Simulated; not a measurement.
MoIr:
```cif
data_IrMo
_chemical_formula_sum 'Ir1 Mo1'
_space_group_name_H-M_alt 'P4/mmm'
_space_group_IT_number 123
_space_group_name_Hall '-P 4 2'
_cell_length_a 2.73566
_cell_length_b 2.73566
_cell_length_c 3.88330
_cell_angle_alpha 90.000
_cell_angle_beta 90.000
_cell_angle_gamma 90.000
loop_
_atom_site_label
_atom_site_type_symbol
_atom_site_symmetry_multiplicity
_atom_site_Wyckoff_symbol
_atom_site_fract_x
_atom_site_fract_y
_atom_site_fract_z
_atom_site_occupancy
Ir1 Ir 1 a 0.00000 0.00000 0.00000 1
Mo1 Mo 1 d 0.50000 0.50000 0.50000 1
```

Relaxed with PBEsol.

### Question
Decompose the optical modes at the zone centre into irreducible representations, and say which are infrared and Raman allowed.

### Answer
Point group 4/mmm: Γ_opt = A2u + Eu. Infrared: A2u, Eu. Raman: none.

### Question
Assign frequencies (DFPT, PBEsol (plane waves, PAW)).

### Answer
Eu 145, A2u 169 cm⁻¹.

The start of the workflow was typed in or built on a structure type; neither database checked (COD, Materials Project) lists it. COD files the formula under space group No. 51. Whether it is the stable phase at ambient conditions was not checked. The PBEsol relaxation kept the symmetry of its start; whether a distortion lowers the energy is not shown. The run is not spin-polarised. As this level gives no gap, phonon frequencies hold no LO–TO term and depend on the k-mesh and smearing (Fermi–Dirac, 0.1 eV here). Scalar-relativistic: spin–orbit coupling is off unless named, which matters more the heavier the elements.

Potentials: the earlier of the program's two PAW sets. The files were generated under PBE; for other functionals the program regenerates the frozen cores, and for LDA and PBEsol the local potential too.
